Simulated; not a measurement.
Zr₃V₃O: a ladder of calculations

Cell of run 1: a structure deposited in the COD, taken as it stands.

Space group Fd-3m:1 (No. 227); a = 12.1703 Å.

```csv
site,Wyckoff,site symmetry,x,y,z
Zr,48f,2.mm,0.1896,0.5000,0.0000
V13,16c,.-3m,0.6250,0.6250,0.1250
V17,32e,.3m,0.8328,0.8328,0.3328
O,16d,.-3m,0.1250,0.1250,0.6250
```

One atom of each set is listed; the run and its k-mesh use a cell of 28 atoms with edges of 8.61, 8.61, 8.61 Å.

Relaxed positions (PBE, cell held):

Zr (0.1898, 0.5000, 0.0000)
V13 (0.6250, 0.6250, 0.1250)
V17 (0.8277, 0.8277, 0.3277)
O (0.1250, 0.1250, 0.6250)

All runs are DFT with the program (plane waves and PAW, scalar-relativistic unless spin–orbit coupling is named, Γ-centred meshes, Fermi–Dirac smearing where given) in this cell. Start moments of run 1 as typed (μB): 1.5 on each V, none on the rest.

Run 1: PBE, parallel start moments, atoms as given; 420 eV, 5×5×5 k-points, smearing 0.05 eV.
Run 2: PBE, parallel start moments, atoms relaxed; 420 eV, 5×5×5 k-points, smearing 0.05 eV.
Run 3: r2SCAN, parallel start moments, at the relaxed atoms; 500 eV, 5×5×5 k-points, smearing 0.05 eV.

| run | Zr V_zz (η) | V13 V_zz (η) | V17 V_zz (η) | O V_zz (η) | absolute moment (μB) |
| --- | --- | --- | --- | --- | --- |
| 1 | 2.21 (0.86) | 1.38 (0.00) | -0.75 (0.00) | -0.061 (0.00) | 0.0 |

The results of the other runs, out of order. V_zz in 10²¹ V/m².

| result | Zr V_zz (η) | V13 V_zz (η) | V17 V_zz (η) | O V_zz (η) | absolute moment (μB) |
| --- | --- | --- | --- | --- | --- |
| A | 2.84 (0.40) | 1.25 (0.00) | -1.44 (0.00) | -0.20 (0.00) | 14.0 |
| B | 2.66 (0.32) | 0.41 (0.00) | -0.78 (0.00) | -0.11 (0.00) | 0.0 |

Question: Which result belongs to which run?

Answer: A is run 3, B is run 2. Taken one at a time, the positions of the atoms (as given or relaxed) move the tensors on these sites by up to 0.97 (largest principal value of the change, on V13), the functional (r2SCAN with its higher cutoff) by 0.84 (V13). Without a gap such differences can lie within the error of the k-mesh, so this order isn't firm. The absolute moment differs between the runs, so they don't all stand in one spin state.

Without spin–orbit coupling (the program notes it for Zr) the gradients can shift by some per cent, and by up to a factor of two, as the program warns. Semilocal functionals can leave a metal where correlation in the d or f shell opens a gap in the real compound, and that would change the values at and beside V. The magnetic order is the one that the run reached from its start moments, not necessarily the measured one. In run 3 the program didn't check the stability of the electronic state in full, so a lower one may lie near. In runs 1, 2, 3 there is no gap above 0.1 eV, so the gradients can move by 10 % or more with the k-mesh. In runs 1, 2 the start moments die out. In run 1 the atoms aren't at the calculated equilibrium (largest force 1.1 eV/Å). Run 3: The moments were started parallel, and the run ended with some of them reversed. Run 3: The run lost part of its start moments, as the program notes; a state with other moments may lie lower.

Cost: 3 timed runs behind this (inputs of 28 atoms) took 3.3 to 14 min of wall time each, on 2 threads of Arm Neoverse V2. Launch command: `dft run input.yaml --threads 2 --pin off --max-ram 5120MiB --backend cpu --events-out ev --progress --plain --runs-dir out`. The hosts were shared, and the program was a development build.
